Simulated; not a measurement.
Values for one crystal, relaxed and computed with PBEsol in a plane-wave PAW code; other levels are named.

- Volume per atom = 12.03 Å³
- Electronic character = metallic (no gap)
- Density of states at the Fermi level = 0.95 states/eV per atom (mean over ±0.08 eV)
- Formation energy from the elements (no fitted shifts) = -27 kJ/mol-atom

Q: Which compound is it?
A. TaAl, CsCl type
B. AlCo, Cmcm (Al on 4c, Co on 4c)
C. AlRu, rock salt
D. TaAl, L1₀ or tetragonal B2

A: B, AlCo, Cmcm (Al on 4c, Co on 4c)

The start of the workflow was typed in or built on a structure type; neither database checked (COD, Materials Project) lists it. Whether it is the stable phase at ambient conditions was not checked. The PBEsol relaxation kept the symmetry of its start; whether a distortion lowers the energy is not shown. The final state is ferromagnetic, the only order run, not a proven ground state. The references are the lowest solids computed at this level, not always the standard phases.

Potentials: the earlier of the program's two PAW sets. The files were generated under PBE; for other functionals the program regenerates the frozen cores, and for LDA and PBEsol the local potential too.
